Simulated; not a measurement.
The relaxed structure here is a generated cell of SiSe2: the first start was made by placing the elements on the sites of a structure type, and the end was not matched to a known phase here, so it may be hypothetical.

The end point of a relaxation of SiSe$_{2}$. These are PBEsol (plane waves to 420 eV, PAW, scalar-relativistic) values and carry that method's errors.

```
CELL_PARAMETERS angstrom
     -3.00113     3.00113     3.30264
      3.00113    -3.00113     3.30264
      3.00113     3.00113    -3.30264
ATOMIC_POSITIONS crystal
  Se 0.14448 0.64448 0.78895
  Se 0.35552 0.14448 0.50000
  Se 0.64448 0.85552 0.50000
  Se 0.85552 0.35552 0.21105
  Si 0.75000 0.75000 0.00000
  Si 0.25000 0.25000 0.00000
```

Question: Determine the symmetry and give the standard cell with its independent sites.

Answer: Space group I4/mcm (No. 140); a = 6.002 Å, b = 6.002 Å, c = 6.605 Å, α = 90.00°, β = 90.00°, γ = 90.00°

| atom | site | symmetry | x | y | z |
|---|---|---|---|---|---|
| Se | 8h | m.2m | 0.1445 | 0.3555 | 0.0000 |
| Si | 4a | 422 | 0.0000 | 0.0000 | 0.2500 |

Question: Give the shortest distances between elements (the closest pairs, up to four, under 3.6 Å).

Answer: Se–Se 2.45 Å; Se–Si 2.83 Å; Si–Si 3.30 Å.

```yaml
volume_per_atom: 19.83 Å³
band_gap: zero (metallic)
Density of states at the Fermi level: about 0.21 states/eV/atom (0.05 eV Fermi–Dirac broadening, 11×11×11 k-mesh)
```

The relaxed cell holds bonded Se–Se pairs (2.45 Å). No spin polarisation in the result.

The run could not lose the symmetry of its start: the end is stationary, and may be a saddle point rather than a minimum.
